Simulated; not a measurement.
A relaxed database cell of SrNbO3: Pm-3m (No. 221), cP5, cubic perovskite type; a = 4.018 Å, b = 4.018 Å, c = 4.018 Å, α = 90.00°, β = 90.00°, γ = 90.00°; Sr 1b (0.500, 0.500, 0.500); Nb 1a (0.000, 0.000, 0.000); O 3d (0.000, 0.000, 0.500). Method: PBEsol (plane waves to 420 eV, PAW, scalar-relativistic). Element references, the lowest calculated here: Nb (Im-3m), Sr (Fm-3m), O (C2/m, ferromagnetic, forced by one molecule a cell; α-O2 is antiferromagnetic); gases are represented by their molecular solids.

**Question.** What is the computed formation energy of this Pm-3m form of SrNbO3 from the elements (PBEsol)?

**Answer.** -2.92 eV/atom.

A lower structure of this composition may exist.

Static energies, no anion corrections, no zero-point energy. Values are rounded to 0.01 eV/atom. Not shown to be the ambient phase of their composition (a lower form may be missing, and a cell relaxed within its start's symmetry can be a saddle point): SrNbO3 (Pm-3m). The compounds carry no spin polarisation. The relaxed primitive cell holds an odd number of electrons. A magnetic state may lie lower. No Hubbard U is applied.
